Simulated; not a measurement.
How far is this MgNi2Se3 from the hull?

Level of theory: DFT PBE, scalar-relativistic, plane waves, PAW. All cells share a 420 eV cutoff and Γ-centred k meshes spaced at most about 0.3 Å⁻¹ (about 0.25 or finer for metals, 2π included). Spin is collinear in cells that carry moments; the others ran without spin or lost their moments.

The zero of energy is the elements' standard structures at the same level; no fitted shifts are applied.

All energies are static (0 K, no zero-point motion). No Hubbard U is applied to the 3d shell of Ni. The reference form of Se is held partly by dispersion forces, which this level lacks. Another magnetic order may lie lower.


The candidate was reached from: Mg and Ni ordered on rock salt sites.

Space group P-3m1 (No. 164). a = 3.693 Å, b = 3.693 Å, c = 8.850 Å, α = 90.00°, β = 90.00°, γ = 120.00°
| atom | site | symmetry | x | y | z |
| --- | --- | --- | --- | --- | --- |
| Mg | 1a | -3m. | 0.0000 | 0.0000 | 0.0000 |
| Ni | 2d | 3m. | 0.6667 | 0.3333 | 0.3381 |
| Se | 2d | 3m. | 0.3333 | 0.6667 | 0.1931 |
| Se | 1b | -3m. | 0.0000 | 0.0000 | 0.5000 |

Question: Into what would it decompose?

Answer: Its formation energy is -0.417 eV/atom. The lowest competing mixture at this composition is this:

```tsv
phase	space group	source	share of atoms	ΔE_f (eV/atom)
MgSe	P6_3mc (No. 186)	Materials Project	0.3333	-1.261
Ni3Se2	R32 (No. 155)	COD	0.2778	-0.263
Ni3Se4	Fd-3m (No. 227)	Materials Project	0.3889	-0.307
```

The mixture lies at -0.613 eV/atom, and the candidate lies at least 196 meV/atom above it (195 meV/atom from unrounded values). The candidate matches no cell in the subsets of the Crystallography Open Database and the Materials Project at hand. Whether it is a true minimum wasn't tested by phonons. It carries opposed moments near 0.7 μB on the magnetic atoms; signs in the order of the file 0 + − 0 0 0.
